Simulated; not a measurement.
Unnamed-code input:

Unnamed-code input:
```yaml
crystal:
  lattice:
    - [2.6876706592, 0.0, 0.0]
    - [0.0, 2.6876706592, 0.0]
    - [0.0, 0.0, 3.2011397191]
  atoms:
    - { symbol: Zn, position: [0.5, 0.5, 0.5] }
    - { symbol: Ni, position: [0.0, 0.0, 0.0] }
kpoints:
  mp_grid: { grid: [15, 15, 13] }
  band_path:
    path:
      - [[0.0, 0.0, 0.0], [0.0, 0.5, 0.0], [0.5, 0.5, 0.0], [0.0, 0.0, 0.0], [0.0, 0.0, 0.5], [0.0, 0.5, 0.5], [0.5, 0.5, 0.5], [0.0, 0.0, 0.5]]  # Γ-X-M-Γ-Z-R-A-Z
      - [[0.0, 0.5, 0.0], [0.0, 0.5, 0.5]]  # X-R
      - [[0.5, 0.5, 0.0], [0.5, 0.5, 0.5]]  # M-A
    npoints: 12
hamiltonian:
  xc: r2scan
  pseudopotentials: { kind: paw }
scf:
  n_extra_bands: 8
  convergence: { dr2_threshold: 0.0000000001 }
  occupations: { method: gaussian, width: 0.1 }
checkpoint: { write: metal.run }
output:
  forces: true
  stress: true
  eigenvalues: true
  cutoff_correction: 700 eV
  dos:
    e_range: [-15.0, 12.0]
    de: 0.05
    nscf_kmesh: { grid: [23, 23, 19] }
    projected: { site_lists: { cell: [Ni, Zn] } }
```

Output (shortened):

```
Pseudopotentials: kind: paw
Pseudopotential: Zn, paw, valence charge 12
Pseudopotential: Ni, paw, valence charge 18
Functional definition: r2SCAN
Crystal: 2 atoms, lattice volume = 23.124 Å³
Basis set: ecut = 500 eV, 575 PW (Γ), exchange–correlation on 80×80×96 points (64 copies of the dense FFT grid, shifted against one another)
Bands: 23, of which v1, the nominal top of the filled ones, is band 15 counted from 1 (14 counted from 0)
Symmetry: 16 space group operations
Space group: P4/mmm (ITA 123), of the structure as read, at distance tolerance 2.8e-5 Å
k-points: 252 of 2925
PAW frozen core: Zn, regenerated for the run's functional
PAW frozen core: Ni, regenerated for the run's functional
Initial wavefunctions: pseudopotential atomic-orbital guess
Eigensolver: davidson
Functional: x = r2scan, c = r2scan; τ floored in thin density (d = 2e-4 eV/Å³)
SCF iter   1: F=—  HF=-9171.413959 eV  |F-HF|=—  |Δ(HF+E_count)|=         —  Δρ=2.45e-2  dr2=7.45e-2  dr2_τ=4.34e-2  ethr=1.77e-3  ⟨swp⟩=5.6  Hψ=26839  notcnv=0  defer=211
all-band conjugate gradients solve this SCF's bands
preconditioner: auto → none
SCF iter   2: F=—  HF=-9171.470724 eV  |F-HF|=—  |Δ(HF+E_count)|=   5.68e-2  Δρ=4.88e-3  dr2=1.67e-3  dr2_τ=5.67e-4  ethr=2.48e-4  ⟨swp⟩=2.4  Hψ=12561  notcnv=0  defer=550
SCF iter   3: F=—  HF=-9171.470001 eV  |F-HF|=—  |Δ(HF+E_count)|=   7.23e-4  Δρ=8.87e-3  dr2=1.26e-2  dr2_τ=4.42e-5  ethr=5.56e-6  ⟨swp⟩=2.1  Hψ=10440  notcnv=0  defer=550
SCF iter   4: F=—  HF=-9171.471524 eV  |F-HF|=—  |Δ(HF+E_count)|=   1.52e-3  Δρ=1.22e-2  dr2=2.35e-2  dr2_τ=6.30e-5  ethr=5.56e-6  ⟨swp⟩=2.0  Hψ=10496  notcnv=0  defer=550
SCF iter   5: F=—  HF=-9171.468999 eV  |F-HF|=—  |Δ(HF+E_count)|=   2.52e-3  Δρ=6.20e-3  dr2=5.94e-3  dr2_τ=2.57e-5  ethr=5.56e-6  ⟨swp⟩=2.6  Hψ=10575  notcnv=0  defer=550
SCF iter   6: F=—  HF=-9171.468344 eV  |F-HF|=—  |Δ(HF+E_count)|=   6.56e-4  Δρ=1.44e-3  dr2=3.26e-4  dr2_τ=2.02e-6  ethr=5.56e-6  ⟨swp⟩=2.0  Hψ=6366  notcnv=0  defer=550
SCF iter   7: F=—  HF=-9171.468311 eV  |F-HF|=—  |Δ(HF+E_count)|=   3.24e-5  Δρ=1.09e-4  dr2=1.72e-6  dr2_τ=1.37e-8  ethr=1.09e-6  ⟨swp⟩=1.4  Hψ=5731  notcnv=0  defer=550
SCF iter   8: F=—  HF=-9171.468313 eV  |F-HF|=—  |Δ(HF+E_count)|=   1.83e-6  Δρ=1.01e-5  dr2=1.46e-8  dr2_τ=1.10e-9  ethr=5.73e-9  ⟨swp⟩=2.3  Hψ=9089  notcnv=0  defer=550
SCF iter  11: F=-9171.468313 eV  HF=-9171.468313 eV  |F-HF|=2.91e-11  |Δ(HF+E_count)|=  1.27e-11  Δρ=4.29e-7  dr2=2.24e-11  dr2_τ=2.26e-13  ethr=1.00e-12  ⟨swp⟩=10.4  Hψ=28365  notcnv=0
SCF 1 converged in 11 iterations: F = -9171.468313 eV  dr2 = 2.24e-11
NSCF: frozen V_eff on 111 k-points
NSCF: frozen V_eff on 780 k-points
SCF converged after 11 iterations
Free energy (F): -9171.468313 eV
Harris-Foulkes:  -9171.468313 eV  (|F-HF|=2.91e-11)
Internal energy: -9171.464665 eV  (E = F + TS)
E sigma→0 (E₀):  -9171.466489 eV
Entropy (-TS):   -0.003648 eV (-1.824 meV/atom)
Estimated correction to a cutoff of 700 eV: -0.002483 eV
Fermi energy:    15.647314 eV
--- Per-component energies (eV) ---
  E_band       = -241.866545
  E_kinetic    = 416.734428
  E_local      = -5055.173851  (includes V_loc(G=0)·N_el)
  E_nonlocal   = 1258.264257
  E_hartree    = 2135.704953
  E_xc         = -204.343540
  E_vxc        = -173.099964  (∫ρ·V_xc dr)
  E_paw        = -3494.294158  (= ΣΔE_a)
  E_vpaw       = -971.938618  (= ΣTr[D̂ρ^β])
  E_aug_tail   = 0.000184  (compensation charges beyond the density's cutoff)
  E_vtau       = 11.937552  (kinetic-family band-sum trace: ∫τ·v_τ [+ j·A + Jᵃ·Aᵃ] dr)
  E_ewald      = -4227.874251
  E_core_change = -0.482687  (= ΣΔE_core)
  E_smearing   = -0.003648  (= −TS)
  E_closure    =  0.000000  (closes the sum)
  Σ components = -9171.468313   (vs F -9171.468313, Δ=0.00e0)
  [band-id]    e_kinetic+e_local+e_nonlocal+2·e_hartree+e_vxc+e_vpaw+e_augmentation_tail+e_vtau = -241.866108   (vs E_band -241.866545, Δ=4.38e-4)
--- Forces (eV/Å), atoms counted from 1 ---
  atom   1  Zn     0.00000000     0.00000000     0.00000000
  atom   2  Ni     0.00000000     0.00000000     0.00000000
  max |Σ_I F_I| component: 0.0 eV/Å
--- Stress (GPa, compression-positive) ---
        0.014795       0.000000       0.000000
        0.000000       0.014795       0.000000
        0.000000       0.000000      -0.009927
  P = ⅓ Tr σ = 0.0066 GPa (0.066 kbar)
  The stress holds the Pulay correction. Without it, at fixed plane waves, as pw.x and ABINIT print it: P = -0.1130 GPa
  The stress includes an estimate of the error left by incomplete SCF convergence (largest component -0.0003 GPa).
--- Band table (eV; the first three rows and the last of 252) ---
  k-point 0: bands = ["-90.8954", "-49.8445", "-49.8004", "-49.8004", "4.8377", "7.5591", "7.6428", "8.5196", "8.5196", "8.7072", "13.1927", "13.3487", "14.6721", "14.6721", "14.8631", "19.3875", "25.7413", "25.9307", "25.9307", "30.7515", "33.6967", "39.1307", "41.6106"]
  k-point 1: bands = ["-90.8954", "-49.8449", "-49.8003", "-49.8003", "4.9315", "7.5679", "7.6609", "8.5186", "8.5186", "8.7092", "13.1841", "13.3122", "14.6412", "14.6412", "14.8604", "18.7420", "26.0789", "26.0789", "26.5590", "30.7828", "33.7513", "38.5979", "40.6465"]
  k-point 2: bands = ["-90.8954", "-49.8460", "-49.8003", "-49.8003", "5.2087", "7.5925", "7.7146", "8.5156", "8.5156", "8.7147", "13.1599", "13.1734", "14.5575", "14.5575", "14.8530", "17.4158", "26.5137", "26.5137", "28.4096", "30.8764", "33.9410", "37.5148", "38.9402"]
  k-point 251: bands = ["-90.8870", "-49.8473", "-49.8473", "-49.8412", "7.6350", "7.8951", "7.9031", "8.7778", "9.0111", "12.0605", "12.2826", "12.3595", "14.8154", "15.3806", "19.9809", "20.8029", "21.1160", "21.7052", "22.1524", "22.9329", "23.7320", "25.7670", "47.3342"]
  band table: 23 of 23 bands, residual norms ≤ 1.0e-3 eV
```

Cost: very roughly 18 core-seconds on shared cores.

The first step of the workflow began from a Materials Project structure, measured or hypothetical; the Crystallography Open Database files this formula in space group No. 123, but the cells were not matched. Its standing as an ambient phase is unchecked. The cell was relaxed with r²SCAN under the symmetry of its start; whether a distortion lowers the energy is not shown. The run is not spin-polarised. Axis ratios of metals converge slowly with the k-mesh, so a and c are less sure than the volume.

Potentials: the later of the program's two PAW sets.

The unnamed code is a plane-wave DFT program.
